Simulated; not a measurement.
Li$_{2}$S:
```
CELL_PARAMETERS angstrom
      0.00000     2.85282     2.85282
      2.85282     0.00000     2.85282
      2.85282     2.85282     0.00000
ATOMIC_POSITIONS crystal
  Li 0.25000 0.25000 0.25000
  Li 0.75000 0.75000 0.75000
  S  0.00000 0.00000 0.00000
```

Relaxed with PBE.

Q: Decompose the optical modes at the zone centre into irreducible representations, and say which are infrared and Raman allowed.

A: Point group m-3m: Γ_opt = T1u + T2g. Infrared: T1u. Raman: T2g.

Q: Assign frequencies (DFPT, PBE in a plane-wave PAW code; without the LO–TO term).

A: T1u 319, T2g 372 cm⁻¹.

Space group Fm-3m (anti-fluorite). Symmetry was held in the PBE relaxation; phonons on a q-mesh show no instability.

Potentials: the later of the program's two PAW sets.
